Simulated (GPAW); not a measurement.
**Equation of state of KZrO3 under PBEsol**

```cif
data_structure
_symmetry_space_group_name_H-M 'P 1'
_symmetry_Int_Tables_number 1
_cell_length_a 4.2383
_cell_length_b 4.2383
_cell_length_c 4.2383
_cell_angle_alpha 90.000
_cell_angle_beta 90.000
_cell_angle_gamma 90.000
_cell_volume 76.13
loop_
_atom_site_label
_atom_site_type_symbol
_atom_site_fract_x
_atom_site_fract_y
_atom_site_fract_z
_atom_site_occupancy
Zr1 Zr 0.50000 0.50000 0.50000 1
K1 K 0.00000 0.00000 0.00000 1
O1 O 0.00000 0.50000 0.50000 1
O2 O 0.50000 0.00000 0.50000 1
O3 O 0.50000 0.50000 0.00000 1
```

The cell comes from a database or a generator and needn't be the stable form of this composition.

The cell was scaled at fixed shape and fractions and run with GPAW, PAW data sets generated for this functional, cutoff 800 eV; PBEsol, k mesh 6 × 6 × 6 on the cell of 5 atoms, fermi-dirac occupations of 0.05 eV, no spin polarisation, no spin-orbit coupling. Energies are those that the program minimises, any entropy of the smearing included. For a metal such a mesh isn't converged to the digits shown.

| V (Å³/atom) | energy over the lowest row (meV/atom) |
| --- | --- |
| 14.3129 | 0.00 |
| 14.6175 | ? |
| 14.9220 | 7.13 |
| 15.2265 | 17.85 |
| 15.5310 | 32.69 |
| 15.8356 | 51.33 |
| 16.1401 | 73.13 |

Question: Fit the third-order Birch-Murnaghan form, give V0, B0 and B′, and predict the energy left open.

Answer: With y = (V0/V)^(2/3), E = E0 + (9 V0 B0/16) [(y - 1)³ B′ + (y - 1)² (6 - 4y)]. Least squares through the rows shown give V0 = 14.4096 Å³/atom, E0 = -0.28 meV, B0 = 138.4 GPa (1 eV/Å³ = 160.218 GPa) and B′ = 4.30, with a largest miss of 0.05 meV. At V = 14.6175 the form with these constants gives 0.98 meV; the run gave 0.99 meV an atom.

The PBEsol equation of state behind this (5 atoms in its input) took 5.7 min on one thread of Arm Neoverse V1. The host was shared, so the time is rough.
